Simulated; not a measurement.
Cu:
```
Cu
1.0
    2.42955     0.00000     0.00000
   -1.21478     2.10405     0.00000
    0.00000     0.00000    26.00000
Cu
1
Direct
  0.00000   0.00000   0.50000
```
Free-standing layer in the xy plane with vacuum along z and no interaction between images.

Relaxed with PBE. Special points in fractions of this cell's reciprocal vectors: Γ (0.000, 0.000, 0.000); M (0.500, 0.000, 0.000); K (0.333, 0.333, 0.000).

Question: List the band energies nearest the Fermi level at these points for PBE in a plane-wave PAW code.

Answer: In eV from the Fermi level; about four levels below and three above (degenerate sets whole), none deeper than 8.9 eV; … stands for higher levels left out; points with the same levels are listed once.

| k | below | above |
|---|---|---|
| Γ | -2.28 -2.28 -2.22 -1.05 -1.05 | 0.54 … |
| M | -2.76 -1.36 -1.33 -0.68 | 1.98 … |
| K | -2.60 -2.60 -2.17 -2.17 -1.34 | … |

Space group P6/mmm (flat triangular-type). The layer was typed in or built on a layer type; whether it exists free-standing was not checked. It is flat by the symmetry kept. The cell was relaxed with PBE under the symmetry of its start; its stability against distortions is not shown here. The run is not spin-polarised.

Potentials: the later of the program's two PAW sets.
